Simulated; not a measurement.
CsH (R-3m) at 2 levels of theory

One geometry, relaxed with PBE; plane waves with PAW potentials, scalar-relativistic. No spin polarisation. Gaps are the least over mesh and band path; pressure is positive in compression.

```
CELL_PARAMETERS angstrom
4.55284 0.00000 0.00000
-2.27642 3.94288 0.00000
0.00000 0.00000 11.12149
ATOMIC_POSITIONS crystal
Cs 0.66601 0.66601 0.50000
Cs 0.33399 0.00000 0.16667
Cs 0.00000 0.33399 0.83333
H 0.00000 0.33353 0.33333
H 0.66647 0.66647 0.00000
H 0.33353 0.00000 0.66667
```

```
level  cutoff (eV)  k mesh  gap (eV)  pressure (GPa)
  PBE          420   6×6×4      2.36             0.0
```

Task: What comes out on the same cell with r2SCAN?

Result:
| level | cutoff (eV) | k mesh | gap (eV) | pressure (GPa) |
| --- | --- | --- | --- | --- |
| r2SCAN | 500 | 6×6×4 | 2.71 | -0.2 |

Spin-orbit coupling matters for the bands of heavy elements and is left out.

It comes from a database structure that was distorted and then relaxed.

Wall-clock times with 6 atoms in the input, where recorded: PBE cell relaxation, 81 s; PBE single point, 2.6 min; r2SCAN single point, 4.8 min. They ran on one thread of Arm Neoverse N1. The times give a sense of scale, and aren't a controlled comparison. The hosts were shared, and the program was a development build.
